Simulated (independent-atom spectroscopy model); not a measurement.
**ErB₁₂: electron backscattering and penetration**

Material: ErB₁₂, density 4.738 g/cm³ (from a DFT-relaxed cell). Simulated by single-scattering Monte Carlo in a thick homogeneous target (6000 tracks per energy, so values carry statistical noise): Dirac partial-wave elastic cross sections of free atoms and continuous slowing down by the Joy-Luo formula, without straggling or secondary electrons. Tracks are followed down to 3 % of the beam energy or 100 eV, whichever is larger.

Input settings:

```yaml
task: "sem"
elements: ["Er", "B"]
counts: [1, 12]
density: 4.738   # g/cm^3
beam_energy: [7, 20, 30]   # keV
tilt: 0   # deg
```

Beam tilt 0° from the normal.

```
beam (keV)  backscatter coefficient  mean exit energy / beam energy  depth holding 99 % of tracks (nm)  median deposition depth (nm)  radius holding 90 % of exits (nm)
         7                     0.27                            0.68                                370                           120                                180
        20                     0.29                            0.70                               2000                           640                               1100
        30                     0.30                            0.69                               3900                          1200                               2100
```

Run: 1.4 s of CPU time on 1 thread of Intel(R) Xeon(R) Processor @ 2.60GHz (shared host), peak memory 0.87 GiB.
